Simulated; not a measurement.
The relaxed structure here is a generated cell of BP: the first start was made by placing the elements on the sites of a structure type, and the end was not matched to a known phase here, so it may be hypothetical. Known forms of BP include space group No. 216.

A relaxed structure of BP. Space group Fm-3m (No. 225), rock salt type. Computed with r2SCAN (plane waves to 500 eV, PAW, scalar-relativistic).

```xyz
2
Lattice="0.0000 2.1601 2.1601 2.1601 0.0000 2.1601 2.1601 2.1601 0.0000" Properties=species:S:1:pos:R:3 pbc="T T T"
B      0.0000     0.0000     0.0000
P      2.1601     2.1601     2.1601
```

- Volume per atom: 10.08 Å³
- Band gap: no gap (metallic)
- Density of states at the Fermi level: about 0.30 states/eV/atom (0.05 eV Fermi–Dirac broadening, 18×18×18 k-mesh)
- Shortest distances: B–P 2.16 Å; B–B 3.05 Å; P–P 3.05 Å
- k-mesh: 18×18×18

Band energies at high-symmetry points (eV from the Fermi level; labels of this space group; no spin-orbit coupling), from −5 eV up to 2.6 eV:

```csv
point,energies
Γ,-0.01 -0.01 -0.01
X,-4.53 -4.53 -3.04
U,-3.57 -0.36
K,-3.57 -0.36
L,0.70 0.70 1.17 1.17
W,–
```

No spin polarisation in the result.

The run could not lose the symmetry of its start: the end is stationary, and may be a saddle point rather than a minimum.

All atoms sit on sites fixed by symmetry, so only the cell could relax.
